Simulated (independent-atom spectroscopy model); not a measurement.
**X-ray reflectivity of Bi₂Se₃ / Co / Si**

Calculated: specular X-ray reflectivity by Parratt recursion with Névot-Croce roughness and Henke factors; no beam divergence or background; θ is the grazing angle of incidence, not 2θ. Photon energy 8047.8 eV; layers from the top.

| layer | density (g/cm³) | thickness (nm) | roughness of its top (nm) |
| --- | --- | --- | --- |
| Bi₂Se₃ | 6.75 | 13.7 | 0.24 |
| Co | 8.27 | 15.6 | 0.25 |
| Si | 2.33 | substrate | 0.18 |

(θ (°), log₁₀ R): (0.080, -0.02), (0.110, -0.03), (0.140, -0.03), (0.170, -0.04), (0.200, -0.06), (0.230, -0.07), (0.260, -0.09), (0.290, -0.12), (0.320, -0.19), (0.350, -0.37), (0.380, -1.27), (0.410, -1.17), (0.440, -1.08), (0.470, -1.50), (0.500, -1.39), (0.530, -1.42), (0.560, -1.98), (0.590, -3.16), (0.620, -2.04), (0.650, -1.98), (0.680, -2.41), (0.710, -2.63), (0.740, -2.16), (0.770, -2.06), (0.800, -2.32), (0.830, -3.20), (0.860, -3.32), (0.890, -2.68), (0.920, -2.71), (0.950, -3.26), (0.980, -3.46), (1.010, -2.78), (1.040, -2.60), (1.070, -2.75), (1.100, -3.32), (1.130, -4.32), (1.160, -3.33), (1.190, -3.15), (1.220, -3.46), (1.250, -4.66), (1.280, -3.56), (1.310, -3.11), (1.340, -3.07), (1.370, -3.35), (1.400, -4.18), (1.430, -4.14), (1.460, -3.58), (1.490, -3.57), (1.520, -4.07), (1.550, -5.32)

The reflectivity stays below one half from 0.35° on. Away from its ends the grid shows 9 minima deeper than 0.02 in log₁₀ R, and log₁₀ R is -5.3 at 1.55°.
